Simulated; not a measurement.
The elements of this relaxed trial crystal are hidden behind letters.

```
lattice vectors (Å)
   2.6955   -3.8216    0.0000
   2.6955    3.8216    0.0000
   0.0000    0.0000    2.6907
fractional positions
X 0.5000 0.0000 0.5000
X 0.0000 0.0000 0.0000
X 0.0000 0.5000 0.5000
Z 0.5000 0.5000 0.0000
```

All numbers below come from DFT PBE, scalar-relativistic, plane waves, PAW. The final run on the 4-atom cell used 420 eV, a Γ-centred 10×10×18 mesh, 0.10 eV smearing and no spin polarisation.

| Property | Result |
| --- | --- |
| Space group | Cmmm (No. 65) |
| Conventional cell | a = 5.391 Å, b = 7.643 Å, c = 2.691 Å |
| Volume per atom | 13.86 Å³ |
| Density | 12.16 g/cm³ |
| Formation energy | +0.08 eV/atom |
| Gap on the 10×10×18 mesh of the 4-atom cell | 0 eV (a metal) |

Energies are uncorrected and count from the elements' standard states at the same level.

Task: X is a d-block element of period 5 and Z is a d-block element of period 5. Which elements are they?

Result: X = Ru, Z = Rh, so the formula is Ru3Rh. Density times volume gives a mean mass of 12.16 × 13.86/1.6605 = 101.5 u per atom, and this set has 101.5 u. Ru on a site of symmetry 2/m is surrounded by 8 Ru at 2.69–2.70 Å and 4 Rh at 2.70 Å; around Ru on a site of symmetry mmm lie 10 Ru at 2.69–2.70 Å and 2 Rh at 2.70 Å; Rh has 2 Rh at 2.69 Å and 10 Ru at 2.70 Å. Other sets within the hints have nearly the same mass, so mass alone doesn't settle it; this one was computed.

This cell was reached by moving the atoms of another relaxed cell at random and relaxing again, last within the group found; it had no such test of its own.

Wall time of the runs with 4 atoms in the input, where recorded: PBE single point (2 runs), 2.4 to 12 s each; PBE cell relaxation, 2 min. They ran on one thread of Intel Xeon at 2.7 GHz. Launch command: `dft run input.yaml --threads 1 --pin off --max-ram 2560MiB --backend cpu --events-out ev --progress --plain --runs-dir out`. This isn't a like-for-like benchmark. The hosts were shared, so the times are rough. The program was a development build.
